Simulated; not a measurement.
Consider the following.

Ag:
```xyz
2
Lattice="0.0000 3.0206 3.0206 3.0206 0.0000 3.0206 3.0206 3.0206 0.0000" Properties=species:S:1:pos:R:3 pbc="T T T"
Ag     0.0000     0.0000     0.0000
Ag     1.5103     1.5103     1.5103
```

This is the PBEsol-relaxed structure.

### Question
All from PBEsol (plane waves, PAW), unless another level is named. Predict the density of states at the Fermi level.

### Answer
0.33 states/eV per atom (mean over ±0.08 eV).

### Question
Next, the gap with spin–orbit coupling?

### Answer
none (metallic).

Space group Fd-3m (diamond). The start of the workflow was typed in or built on a structure type; neither database checked (COD, Materials Project) lists it. It is not the phase usual at ambient conditions (space group No. 225). Symmetry was held in the PBEsol relaxation. At this level the phase is mechanically unstable. The run is not spin-polarised. Scalar-relativistic: spin–orbit coupling is off unless named, which matters more the heavier the elements.

Potentials: the earlier of the program's two PAW sets. The files were generated under PBE; for other functionals the program regenerates the frozen cores, and for LDA and PBEsol the local potential too.
